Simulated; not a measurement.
A generated cell, not matched to a known phase here, of ScNbO₃: Pm-3m (No. 221), cP5, cubic perovskite type; a = 3.949 Å, b = 3.949 Å, c = 3.949 Å, α = 90.00°, β = 90.00°, γ = 90.00°; Sc 1a (0.000, 0.000, 0.000); Nb 1b (0.500, 0.500, 0.500); O 3c (0.000, 0.500, 0.500). Calculation: PBEsol (plane waves to 420 eV, PAW, scalar-relativistic). Element references, the lowest calculated here: Nb (Im-3m), Sc (P6₃/mmc), O (C2/m, ferromagnetic, forced by one molecule a cell; α-O2 is antiferromagnetic); gases are represented by their molecular solids.

Task: What formation energy of this Pm-3m form of ScNbO3 from the elements does PBEsol give?

Result: -2.30 eV/atom.

A lower structure of this composition may exist, and whether it forms at all is not checked here.

Static energies, no anion corrections, no zero-point energy. Values are rounded to 0.01 eV/atom. Not shown to be the ambient phase of their composition (a lower form may be missing, and a cell relaxed within its start's symmetry can be a saddle point): ScNbO3 (Pm-3m). Spin states reached: ferromagnetic, non-magnetic; non-magnetic ones ran without spin or lost their moments; spin orders were not searched systematically. No Hubbard U is applied.
